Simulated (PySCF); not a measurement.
A molecule has these computed properties:

```
Item                                                                                                  Value
-----------------------------------------------------------------------------------------------  ----------
orbital gap (B3LYP/def2-TZVPD, PySCF; gas phase, geometry B3LYP-D3(BJ)/def2-SVP)                    3.17 eV
mean static polarisability (PBE/def2-TZVPD, PySCF; gas phase, geometry B3LYP-D3(BJ)/def2-SVP)    59.3 bohr³
mean static polarisability (B3LYP/def2-TZVPD, PySCF; gas phase, geometry B3LYP-D3(BJ)/def2-SVP)  58.3 bohr³
orbital gap (PBE/def2-TZVPD, PySCF; gas phase, geometry B3LYP-D3(BJ)/def2-SVP)                      1.78 eV
highest occupied level (PBE/def2-TZVPD, PySCF; gas phase, geometry B3LYP-D3(BJ)/def2-SVP)         -12.12 eV
highest occupied level (B3LYP/def2-TZVPD, PySCF; gas phase, geometry B3LYP-D3(BJ)/def2-SVP)       -12.99 eV
```

Task: Identify it.
A) Cl3Sb (SMILES [Cl][Sb]([Cl])[Cl])
B) H3Sb (SMILES [SbH3])
C) C2H6Sb+ (SMILES [CH3][Sb+][CH3])
D) Br2Sb+ (SMILES [Br][Sb+][Br])

Result: C, C2H6Sb+ (SMILES [CH3][Sb+][CH3]). The others differ: Br2Sb+ (SMILES [Br][Sb+][Br]) has mean static polarisability 78.2 bohr³ (PBE/def2-TZVPD, PySCF; gas phase, geometry r2SCAN-D4/def2-SVP) and orbital gap 2.15 eV (PBE/def2-TZVPD, PySCF; gas phase, geometry r2SCAN-D4/def2-SVP); Cl3Sb (SMILES [Cl][Sb]([Cl])[Cl]) has orbital gap 4.64 eV (PBE/def2-TZVPD, PySCF; gas phase, geometry r2SCAN-D4/def2-SVP) and highest occupied level -7.57 eV (PBE/def2-TZVPD, PySCF; gas phase, geometry r2SCAN-D4/def2-SVP); H3Sb (SMILES [SbH3]) has orbital gap 5.53 eV (PBE/def2-TZVPD, PySCF; gas phase, geometry B3LYP-D3(BJ)/def2-TZVPD) and highest occupied level -6.52 eV (PBE/def2-TZVPD, PySCF; gas phase, geometry B3LYP-D3(BJ)/def2-TZVPD).
